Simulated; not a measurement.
## Formation energy of NaTl-type ThMg

The computed numbers are results of PBEsol, scalar-relativistic (no spin polarisation) in a plane-wave PAW code at 420 eV, 8×8×8 k-mesh, Gaussian smearing of 0.05 eV; PAW files: the program's generated set soft_2.

The cell came from substitution into a structure type; no database entry of this phase was matched, which doesn't show that none exists.

The structure is cubic, space group Fd-3m (No. 227). Conventional cell: a = 7.621 Å, b = 7.621 Å, c = 7.621 Å, α = 90.00°, β = 90.00°, γ = 90.00°. Around Th (site symmetry -43m) lie 4 Th at 3.30 Å and 4 Mg at 3.30 Å. Mg (site symmetry -43m) has 4 Th at 3.30 Å and 4 Mg at 3.30 Å as nearest neighbours. (Neighbours are counted to 15 % beyond the shortest distance.)

The elements were computed in their standard states with the same datasets, cutoff and functional (metals past bismuth relaxed, though not below 94.5 % of their measured volumes, the rest of the way estimated from pressure and bulk modulus). Absolute energies hang on the potentials; compare differences alone.

Energy of the relaxed cell (4 atoms, smearing extrapolated to zero): -29935.055 eV. Elements, in eV/atom: Th -13056.138, Mg -1912.049.

What is the formation energy?

[-29935.055 − (2 × -13056.138 + 2 × -1912.049)] / 4 = 0.33 eV/atom, or 32 kJ per mole of atoms.

The value is for 0 K, without zero-point energy. A positive value means that this structure is unstable even against the elements at this level.

Scalar-relativistic only: spin–orbit splittings of the heavy atoms' levels are missing.

Run times: 5 of the runs behind this (PBEsol single point; inputs of 4 atoms) took 2.5 to 13 s of wall time each (median 2.6 s), on 4 threads (processor not recorded). The program was a development build.
